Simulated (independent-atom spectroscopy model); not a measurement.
## SrZn₂As₂: calculated X-ray and electron spectroscopy data

Density 5.463 g/cm³ (from a DFT-relaxed cell); formula mass 368 g/mol; mass fractions Sr 23.8 %, Zn 35.5 %, As 40.7 %.

**X-ray fluorescence.** Simulated primary fluorescence of a thick homogeneous sample (Sherman equation, xraylib cascade cross sections); no secondary enhancement or detector response. Only a fixed set of main lines is modelled (Kα, Kβ; from Sc Lℓ, Lη, Lα, Lβ1-4,6,15, Lγ1-3; from Gd Mα and Mβ, which are rough), and Siegbahn partners within 80 eV are merged at their weighted mean. Lines under 1 keV or 0.3 % are left out.

Conditions: 8.048 keV photons, incidence 30°, take-off 60° from the surface.

```
energy (keV)  assignment  relative intensity  depth (μm)
       1.012    Zn Lα1,2                43.1        0.68
       1.035      Zn Lβ1                12.0        0.45
       1.107    Zn Lβ3,4                 3.2        0.37
       1.120       As Lℓ                 2.2        0.38
       1.155       As Lη                0.96        0.39
       1.282    As Lα1,2                55.5        0.44
       1.317      As Lβ1                27.5        0.47
       1.384    As Lβ3,4                 5.3        0.32
       1.582       Sr Lℓ                 2.9        0.39
       1.649       Sr Lη                 1.3        0.43
       1.806    Sr Lα1,2               100.0        0.54
       1.872      Sr Lβ1                52.0        0.58
       1.902      Sr Lβ6                0.66        0.61
       1.943    Sr Lβ3,4                11.0        0.53
       2.196    Sr Lγ2,3                 1.7        0.65
```

The depth is the 1/e sampling depth of each line in this geometry.

**Photoelectron survey.** Peak areas are calculated for a homogeneous solid (computed cross sections, dipole angular factors, TPP-2M paths, tabulated binding energies of the elements, no chemical shifts). The TPP-2M gap parameter is set to 0, which shortens the paths if the solid is an insulator. At this photon energy non-dipole terms are ignored and TPP-2M is extrapolated. Listed are full shells bound by more than 14 eV, with kinetic energy above 150 eV and area above 1 % of the strongest (a doublet is listed only if both partners pass the cuts on binding and kinetic energy, and then whole if its stronger partner passes 1 %); Auger lines and the 2s levels of N, O and F are left out, and shallow levels are bands in real solids.

Conditions: photon energy 2984.3 eV, 45° between source and analyser.

```
binding energy (eV)  assignment  relative intensity
               20.1    Sr 4p3/2                 1.9
               21.6    Sr 4p1/2                 1.0
               38.9       Sr 4s                 1.4
               41.7       As 3d                 6.4
               88.6    Zn 3p3/2                11.8
               91.4    Zn 3p1/2                 6.3
              134.2    Sr 3d5/2                 5.6
              136.0    Sr 3d3/2                 3.9
              139.8       Zn 3s                 9.1
              141.2    As 3p3/2                17.9
              146.2    As 3p1/2                 9.5
              204.7       As 3s                11.9
              270.0    Sr 3p3/2                15.6
              280.3    Sr 3p1/2                 8.4
              358.7       Sr 3s                 8.5
             1021.8    Zn 2p3/2                76.2
             1044.9    Zn 2p1/2                40.0
             1196.2       Zn 2s                40.8
             1323.6    As 2p3/2               100.0
             1359.1    As 2p1/2                52.4
             1527.0       As 2s                42.3
             1940.0    Sr 2p3/2                61.9
             2007.0    Sr 2p1/2                31.5
             2216.0       Sr 2s                17.0
```

**Photon attenuation.** Computed as the mass-weighted sum of elemental attenuation coefficients from the Elam tables.

```csv
hν (keV),μ/ρ (cm²/g),half-value layer (mm),photo (%),coherent (%),incoherent (%)
1.67,3412,0.000372,99.8,0.2,0.0
8.048,77.76,0.0163,97.1,2.8,0.1
8.46,67.83,0.0187,96.9,3.0,0.1
10,114.4,0.0111,98.4,1.5,0.1
17.48,67.24,0.0189,98.6,1.3,0.1
20,46.98,0.0270,98.3,1.5,0.2
30,15.54,0.0816,96.7,2.6,0.8
50,3.769,0.337,91.9,4.7,3.3
150,0.2701,4.70,48.4,9.5,42.0
324,0.1103,11.5,12.3,5.4,82.3
```

**Electron mean free paths.** Calculated: TPP-2M for λ, Dirac partial waves of free atoms for elastic scattering, and the effective attenuation length L = λ(1 − 0.738 ω), ω being the single-scattering albedo. The TPP-2M gap parameter is set to 0, which shortens the paths if the solid is an insulator. Both formulas are extrapolated above 2 keV.

TPP-2M valence count per formula unit: 36; free-electron plasmon energy 21.0 eV.

```csv
energy (eV),inelastic λ (nm),elastic (nm),transport (nm),albedo,attenuation length (nm)
100,0.498,0.394,1.28,0.281,0.395
138,0.557,0.449,1.34,0.294,0.436
200,0.664,0.516,1.41,0.320,0.507
500,1.18,0.802,2.77,0.298,0.918
932,1.85,1.12,5.59,0.248,1.51
1000,1.95,1.17,6.08,0.243,1.60
3000,4.64,2.22,27.2,0.146,4.14
8000,10.5,4.24,122,0.079,9.86
```
